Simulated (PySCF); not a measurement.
# Data sheet of F3Y (SMILES [F][Y]([F])[F])

**Molecular properties.** Dipole moment: 0.00 D (CAM-B3LYP/def2-TZVPD, PySCF) [1]. Dipole moment: 0.00 D (PBE/def2-TZVPD, PySCF) [2]. Dipole moment: 0.00 D (r2SCAN/def2-TZVPD, PySCF) [2]. Highest occupied level: -12.15 eV (CAM-B3LYP/def2-TZVPD, PySCF) [1]. Highest occupied level: -8.63 eV (PBE/def2-TZVPD, PySCF) [2]. Highest occupied level: -9.01 eV (r2SCAN/def2-TZVPD, PySCF) [2]. Mean static polarisability: 30.4 bohr³ (CAM-B3LYP/def2-TZVPD, PySCF) [1]. Mean static polarisability: 34.4 bohr³ (PBE/def2-TZVPD, PySCF) [2]. Mean static polarisability: 32.2 bohr³ (r2SCAN/def2-TZVPD, PySCF) [2]. Orbital gap: 10.44 eV (CAM-B3LYP/def2-TZVPD, PySCF) [1]. Orbital gap: 5.43 eV (PBE/def2-TZVPD, PySCF) [2]. Orbital gap: 6.38 eV (r2SCAN/def2-TZVPD, PySCF) [2].

[1] gas phase, geometry PBE0-D3(BJ)/def2-TZVP. [2] gas phase, geometry B3LYP-D3(BJ)/def2-TZVP.

Each value carries the errors of the level beside it; levels differ from row to row.
